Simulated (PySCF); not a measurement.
**What different calculations give for BeClI (SMILES [Cl][Be][I])**

**Molecular properties.** Dipole moment: 0.42 D (B3LYP/def2-TZVPD, PySCF) [1]. Dipole moment: 0.40 D (r2SCAN/def2-TZVPD, PySCF) [1]. Highest occupied level: -7.96 eV (B3LYP/def2-TZVPD, PySCF) [1]. Highest occupied level: -7.39 eV (r2SCAN/def2-TZVPD, PySCF) [1]. Mean static polarisability: 64.3 bohr³ (B3LYP/def2-TZVPD, PySCF) [1]. Mean static polarisability: 63.7 bohr³ (r2SCAN/def2-TZVPD, PySCF) [1]. Orbital gap: 7.00 eV (B3LYP/def2-TZVPD, PySCF) [1]. Orbital gap: 6.35 eV (r2SCAN/def2-TZVPD, PySCF) [1].

[1] gas phase, geometry B3LYP-D3(BJ)/def2-TZVP.

Read each number with its level of theory.
